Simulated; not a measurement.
## Pressure gauges and gaskets: equation-of-state parameters at work

Screening note. Bulk modulus and its pressure derivative give the pressure that a small compression needs; a soft, simple solid makes a sensitive pressure gauge, a stiff one a good anvil or seat.

The yardstick is fcc Au. Hydrostatic compression by 3 % of the volume (V₀/V = 1.0309), no change of phase.

**Data**

Methods, by column: B₀, B₀′: r²SCAN, Birch–Murnaghan fit of energy against volume; volume per atom: r²SCAN, relaxed cell.

The figures follow from the printed values by these rules: linear estimate = B₀ × compression; P = (B₀/B₀′)[(V₀/V)^B₀′ − 1]; modulus under load = B₀ + B₀′P; relative pressure = P/P_ref.

```
crystal            B₀ (GPa)  B₀′  V (Å³/atom)  linear estimate (GPa)  Murnaghan pressure (GPa)  modulus there (GPa)  pressure (relative)
-----------------  --------  ---  -----------  ---------------------  ------------------------  -------------------  -------------------
TiAl3 (I4/mmm)          115  4.0        15.65                    3.5                     3.722                  130                 0.73
hcp Co                  230  5.1        10.61                    6.9                     7.572                  269                 1.48
CuAl2 (I4/mcm)          114  4.5        14.40                    3.4                     3.718                  131                 0.73
fcc Au, reference       153  5.9        17.53                    4.6                     5.100                  183                 1.00
```

Runs started from generated or typed cells of the structure named: TiAl3; hcp Co; CuAl2; fcc Au. Over 15 meV/atom above the lowest phase of their formula at hand: CuAl2 (51 meV/atom, r²SCAN). Magnetic states: hcp Co ferromagnetic, the lowest of the collinear orders tried. Functionals of the SCAN family are commonly reported to give itinerant 3d magnets too large moments. Spin–orbit coupling is left out unless named.

**Worked example**

For hcp Co, step by step:

- linear estimate: 230 × 3/100 = 6.9 GPa
- P = (230/5.1) × (1.0309^5.1 − 1) = 7.572 GPa
- modulus there: 230 + 5.1 × 7.572 = 269 GPa
- relative pressure: 7.572/5.100 = 1.48

Worked for fcc Au:

linear estimate: 153 × 3/100 = 4.6 GPa; P = (153/5.9) × (1.0309^5.9 − 1) = 5.100 GPa; modulus there: 153 + 5.9 × 5.100 = 183 GPa.

**Result**

Ranking by relative pressure, highest first: hcp Co (1.48 ± 0.075), fcc Au (1.00 ± 0.050), TiAl3 (0.73 ± 0.037) ≈ CuAl2 (0.73 ± 0.037). The ± follows from allowances picked for this note (B₀ 5 %, B₀′ 0.4), carried to first order and added in quadrature, each row's own inputs moving alone; ≈ joins neighbours closer than their two ± added in quadrature.

**Caveats**

B₀′ is the least certain number of such a fit, often by half a unit. Where several phases of a formula are at hand, those over 0.1 eV/atom above the lowest were not drawn (by r²SCAN where it compared them, else by the largest value; a layered or molecular lowest phase counts only with a dispersion term); other phases could lie lower still. Rows were sampled with a lean to familiar crystals, related or not, whatever their agreement with measurement; tables with many equal figures were not kept. Limits of the draw: no layered crystals, B₀′ of 2 to 8; no unfamiliar magnets, and cubic perovskites only if shown or known to be stable. As a rule kept out of such tables: 4f compounds, open-shell compounds run without a Hubbard term, cells found unstable in the tests at hand, cells close to a higher symmetry, and runs set to a pressure or over 12 % in volume from the crystal's fullest run.
